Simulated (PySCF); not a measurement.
## Data sheet of Cl3Te+ (SMILES Cl[Te+](Cl)Cl)

**Molecular properties.** Highest occupied level: -13.52 eV (PBE/def2-TZVPD, PySCF) [1]. Highest occupied level: -13.88 eV (r2SCAN/def2-TZVPD, PySCF) [1]. Mean static polarisability: 79.1 bohr³ (PBE/def2-TZVPD, PySCF) [1]. Mean static polarisability: 77.2 bohr³ (r2SCAN/def2-TZVPD, PySCF) [1]. Orbital gap: 4.04 eV (PBE/def2-TZVPD, PySCF) [1]. Orbital gap: 4.51 eV (r2SCAN/def2-TZVPD, PySCF) [1].

[1] gas phase, geometry B3LYP-D3(BJ)/def2-SVP.

Levels differ between rows, so values are not all on one footing.
